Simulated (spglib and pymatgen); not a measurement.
```
CELL_PARAMETERS angstrom
      4.08196     0.00000     0.00000
      0.00000     4.08196     0.00000
      0.00000     0.00000     4.08196
ATOMIC_POSITIONS crystal
  Zr 0.00000 0.00000 0.00000
  Al 0.00000 0.50000 0.50000
  Al 0.50000 0.00000 0.50000
  Al 0.50000 0.50000 0.00000
```

Problem. Give the reciprocal lattice vectors (with 2π) and the volume of the Brillouin zone.

Solution. rows in 1/Å:
```
1.5393  0.0000  0.0000
0.0000  1.5393  0.0000
0.0000  0.0000  1.5393
```

Zone volume 3.647 Å⁻³.

Problem. Reduce the Γ-centred 8×8×8 Monkhorst–Pack mesh by symmetry and time reversal: how many points are left?

Solution. 35 of 512.

The structure is the DFT-relaxed one (GGA, GGA+U or r2SCAN) of Materials Project entry mp-569775. (spglib and pymatgen; tolerance 0.01 Å.)
